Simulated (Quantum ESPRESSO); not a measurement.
Field gradients of C$_{2}$SO$_{3}$ from a PBE PAW density (pw.x of a modified build of Quantum ESPRESSO, JTH datasets) with the all-electron reconstruction of Petrilli and co-workers, 22.5 Ha, k-mesh 5×5×5 through Γ:

```xyz
6
Lattice="4.6742 0.0663 0.0000 0.0663 4.6742 0.0000 0.0000 0.0000 5.2584" Properties=species:S:1:pos:R:3 pbc="T T T"
C      2.5642     2.1763     2.6292
C     -0.1044     0.1044     0.0000
S      1.4647     3.2758     2.6292
O      3.3922     1.3484     2.6292
O      3.8102     4.0161     0.0000
O      0.7244     0.9303     0.0000
```
The cell was made here from a computed Materials Project entry: one of 4 O replaced by S, cell and atoms relaxed (PBE without dispersion, pw.x of Quantum ESPRESSO, symmetry kept). The parent is CO2 in P4₂/mnm; whether this form has been observed was not checked. The swapped cell is a model, not a known phase. Stability against distortions was not tested.

Vzz is the sum of three terms, each taken along its main axis: the smooth valence density, the ions (nucleus and frozen core) with the augmentation charges of all other spheres, and the all-electron minus smooth density in the atom's own sphere. The split hangs on the datasets.  Cores are frozen. Against all-electron runs on small test molecules, this scheme's |Vzz| missed by +9 % on C, −3 % on S, −2 to +6 % on O.

| site | smooth valence density | ions and other spheres | own sphere | Vzz (a.u.) |
|---|---|---|---|---|
| C1 (atom 1) | -1.685 | 1.489 | (withheld) | (withheld) |
| C2 (atom 2) | -2.144 | 1.939 | (withheld) | (withheld) |
| S (atom 3) | -0.235 | 0.334 | (withheld) | (withheld) |
| O1 (atom 4) | -0.604 | 0.752 | (withheld) | (withheld) |
| O2 (atoms 5, 6) | -0.546 | 0.781 | (withheld) | (withheld) |

Question: What belongs in the gaps?

Answer: 
- C1 (atom 1), own sphere: -0.297
- C1 (atom 1), Vzz (a.u.): -0.494
- C2 (atom 2), own sphere: -0.305
- C2 (atom 2), Vzz (a.u.): -0.510
- S (atom 3), own sphere: 1.468
- S (atom 3), Vzz (a.u.): 1.567
- O1 (atom 4), own sphere: 0.216
- O1 (atom 4), Vzz (a.u.): 0.364
- O2 (atoms 5, 6), own sphere: 0.479
- O2 (atoms 5, 6), Vzz (a.u.): 0.714
